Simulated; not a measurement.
An input:

Input:
```yaml
crystal:
  lattice:
    - [2.4493882283, 1.414154953, 4.1713708108]
    - [-2.4493882283, 1.414154953, 4.1713708108]
    - [0.0, -2.828309906, 4.1713708108]
  atoms:
    - { symbol: B, position: [0.0098739053, 0.6544066987, 0.0098739053] }
    - { symbol: B, position: [0.9901260947, 0.3455933013, 0.9901260947] }
    - { symbol: B, position: [0.0098739053, 0.0098739053, 0.6544066987] }
    - { symbol: B, position: [0.9901260947, 0.9901260947, 0.3455933013] }
    - { symbol: B, position: [0.6544066987, 0.0098739053, 0.0098739053] }
    - { symbol: B, position: [0.3455933013, 0.9901260947, 0.9901260947] }
    - { symbol: B, position: [0.2205129979, 0.6317408741, 0.2205129979] }
    - { symbol: B, position: [0.7794870021, 0.3682591259, 0.7794870021] }
    - { symbol: B, position: [0.2205129979, 0.2205129979, 0.6317408741] }
    - { symbol: B, position: [0.7794870021, 0.7794870021, 0.3682591259] }
    - { symbol: B, position: [0.6317408741, 0.2205129979, 0.2205129979] }
    - { symbol: B, position: [0.3682591259, 0.7794870021, 0.7794870021] }
kpoints:
  mp_grid: { grid: [7, 7, 7] }
hamiltonian:
  xc: r2scan
  pseudopotentials: { kind: paw }
scf:
  occupations: { method: gaussian, width: 0.01 }
relax:
  f_tol: 0.01
  max_steps: 60
  cell: { stress_tol: 0.03 }
output: { eigenvalues: true }
```

How many symmetry operations and irreducible k-points will the run report?

12 operations, 44 of 343 k-points.

With a cutoff of 500 eV, how many plane waves at Γ?

2193.

It took about 30 core-seconds (a rough figure) on shared server cores.

Space group R-3m (α-B12). The cell was relaxed with r²SCAN under the symmetry of its start.

Potentials: the later of the program's two PAW sets.

The program is a plane-wave DFT code.
